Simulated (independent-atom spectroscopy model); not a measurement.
# X-ray reflectivity of NiO / GaAs / SrTiO₃

Model calculation of the specular X-ray reflectivity by Parratt recursion with Névot-Croce roughness and Henke factors; no beam divergence or background; θ is the grazing angle of incidence, not 2θ. Photon energy 8047.8 eV; layers from the top.

```
 layer  density (g/cm³)  thickness (nm)  roughness of its top (nm)
   NiO             6.29            5.26                       0.73
  GaAs             5.07              30                       0.74
SrTiO₃             5.12       substrate                       0.41
```

```
θ (°)  log₁₀ R
 0.08     0.00
 0.11    -0.01
 0.14    -0.01
 0.17    -0.01
  0.2    -0.01
 0.23    -0.02
 0.26    -0.03
 0.29    -0.05
 0.32    -0.38
 0.35    -0.71
 0.38    -0.84
 0.41    -1.01
 0.44    -1.25
 0.47    -1.32
  0.5    -1.46
 0.53    -1.68
 0.56    -1.80
 0.59    -1.88
 0.62    -2.07
 0.65    -2.29
 0.68    -2.37
 0.71    -2.48
 0.74    -2.71
 0.77    -2.92
  0.8    -2.96
 0.83    -3.07
 0.86    -3.33
 0.89    -3.44
 0.92    -3.38
 0.95    -3.47
 0.98    -3.65
 1.01    -3.64
 1.04    -3.56
 1.07    -3.63
  1.1    -3.78
 1.13    -3.77
 1.16    -3.71
 1.19    -3.80
 1.22    -3.96
 1.25    -4.00
```

The reflectivity stays below one half from 0.32° on. Away from its ends the grid shows 3 minima deeper than 0.02 in log₁₀ R, and log₁₀ R is -4.0 at 1.25°.
